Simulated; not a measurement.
Starting cell, Ta2O5 (space group C2):

```xyz
14
Lattice="5.8083 -4.9782 0.0000 5.8083 0.0000 0.0000 -2.5407 0.0000 5.0968" Properties=species:S:1:pos:R:3 pbc="T T T"
Ta     0.3762    -0.2075     1.4821
Ta     3.2804    -2.6966     1.4821
Ta     2.8914    -0.2075     3.6146
Ta     5.7956    -2.6966     3.6146
O      0.8412    -0.9972     3.3360
O      3.7453    -3.4863     3.3360
O      2.4264    -0.9972     1.7608
O      5.3306    -3.4863     1.7608
O     -1.3935    -0.3485     4.8547
O      1.5107    -2.8376     4.8547
O      4.6611    -0.3485     0.2420
O      7.5653    -2.8376     0.2420
O      7.4421    -3.8183     2.5484
O      4.5380    -1.3292     2.5484
```

A phonon eigenvector at Y_2 = (0.5, 0.5, 0.0) is frozen into this cell: atom i moves by Q times the vector below, so Q is the largest atomic displacement, in Å. The cell is held. (q is in reciprocal vectors of the primitive cell; the cell shown is doubled to hold the pattern.)

```json
[
 {"atom": "Ta1", "x": "-0.032", "y": "0.057", "z": "0.021"},
 {"atom": "Ta2", "x": "0.032", "y": "-0.057", "z": "-0.021"},
 {"atom": "Ta3", "x": "-0.032", "y": "-0.057", "z": "0.021"},
 {"atom": "Ta4", "x": "0.032", "y": "0.057", "z": "-0.021"},
 {"atom": "O5", "x": "-0.024", "y": "0.093", "z": "-0.044"},
 {"atom": "O6", "x": "0.024", "y": "-0.093", "z": "0.044"},
 {"atom": "O7", "x": "-0.024", "y": "-0.093", "z": "-0.044"},
 {"atom": "O8", "x": "0.024", "y": "0.093", "z": "0.044"},
 {"atom": "O9", "x": "-0.186", "y": "-0.979", "z": "-0.084"},
 {"atom": "O10", "x": "0.186", "y": "0.979", "z": "0.084"},
 {"atom": "O11", "x": "-0.186", "y": "0.979", "z": "-0.084"},
 {"atom": "O12", "x": "0.186", "y": "-0.979", "z": "0.084"},
 {"atom": "O13", "x": "-0.259", "y": "0.000", "z": "0.389"},
 {"atom": "O14", "x": "0.259", "y": "0.000", "z": "-0.389"}
]
```

These are LDA (plane waves to 420 eV, PAW, scalar-relativistic) values and carry that method's errors. k mesh 9×9×7 (Γ-centred), Fermi-Dirac smearing 0.05 eV. Spin-orbit coupling is left out, though Ta is heavy. Ta2O5 is run without spin polarisation. Ta2O5 was relaxed with its symmetry unable to fall. This structure of Ta2O5 comes from the Materials Project and wasn't matched to a measured cell, so whether it has been observed is unchecked.

```tsv
Q (Å)	−dE/dQ from forces (eV/Å)
-0.660	5.507
-0.550	2.781
-0.440	0.584
-0.330	-0.850
-0.220	-1.368
-0.110	-0.982
0.000	0.000
0.110	0.982
0.220	1.368
0.330	0.850
0.440	-0.584
0.550	-2.781
0.660	-5.507
```

What harmonic wavenumber does the curvature at Q = 0 give?

189i cm⁻¹. E″ = -9.83 eV/Å², M = Σ mᵢ|uᵢ|² = 75.1 u, ν̃ = 521.5·√(|E″|/M), imaginary since E″ < 0.

(A displaced cell: forces are minus the slopes of the energy, force constants its curvatures, and phonons follow from these.)
